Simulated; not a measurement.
Input:

Ta2N:
```
CELL_PARAMETERS angstrom
      5.26420     0.00000     0.00000
     -2.63210     4.55893     0.00000
      0.00000     0.00000     4.91126
ATOMIC_POSITIONS crystal
  Ta 0.66704 0.66704 0.75262
  Ta 0.33296 0.33296 0.24738
  Ta 0.33296 0.00000 0.75262
  Ta 0.66704 0.00000 0.24738
  Ta 0.00000 0.33296 0.75262
  Ta 0.00000 0.66704 0.24738
  N  0.66667 0.33333 0.50000
  N  0.33333 0.66667 0.50000
  N  0.00000 0.00000 0.00000
```

This is the PBEsol-relaxed structure. x, y and z are the axes in which the lattice vectors are written.

All from DFT-PBEsol with PAW potentials, unless another level is named. Predict the highest zone-centre frequency.

633 cm^-1.

Next, the Hill bulk and shear moduli?

303 and 159 GPa.

Next, the elastic constants (relaxed ions, GPa)?

C11 = 501, C12 = 187, C13 = 213, C14 = 0.0, C33 = 503, C44 = 177.

Space group P-31m. The workflow started from a Materials Project entry (that database holds measured and hypothetical structures alike); the Crystallography Open Database copy checked does not list it. Whether it is the stable phase at ambient conditions was not checked. The PBEsol relaxation kept the symmetry of its start; its stability against distortions is not shown here. The run is not spin-polarised. With an odd number of electrons in the cell and no spin polarisation, the count alone makes it a metal. As this level gives no gap, shear constants depend on the k-mesh and smearing (Fermi–Dirac, 0.1 eV here). As this level gives no gap, phonon frequencies hold no LO–TO term and depend on the k-mesh and smearing (Fermi–Dirac, 0.1 eV here). Scalar-relativistic: spin–orbit coupling is off unless named, which matters more the heavier the elements.

Potentials: the earlier of the program's two PAW sets. The files were generated under PBE; for other functionals the program regenerates the frozen cores, and for LDA and PBEsol the local potential too.
